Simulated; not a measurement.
Here is the system:

BN:
Space group F-43m (No. 216); a = b = c = 3.581 Å, α = β = γ = 90.00°

```json
[
 {"atom": "N", "site": "4c", "symmetry": "-43m", "x": "0.2500", "y": "0.2500", "z": "0.2500"},
 {"atom": "B", "site": "4a", "symmetry": "-43m", "x": "0.0000", "y": "0.0000", "z": "0.0000"}
]
```
(The calculation used a cell of 2 atoms; values per cell refer to that cell.)

This is the LDA-relaxed structure.

All from LDA in a plane-wave PAW code, unless another level is named. Predict the electronic dielectric constant ε∞ (DFPT).

4.57.

And the largest static χ(2) component?

5.4 pm/V.

Predict the Born charges (a third of the trace).

N -1.88, B +1.88 e.

Give the static dielectric constant ε0 (ions relaxed, cell fixed).

6.74.

The cell was relaxed with LDA under the symmetry of its start; phonons on a q-mesh show no instability.

Potentials: the later of the program's two PAW sets.
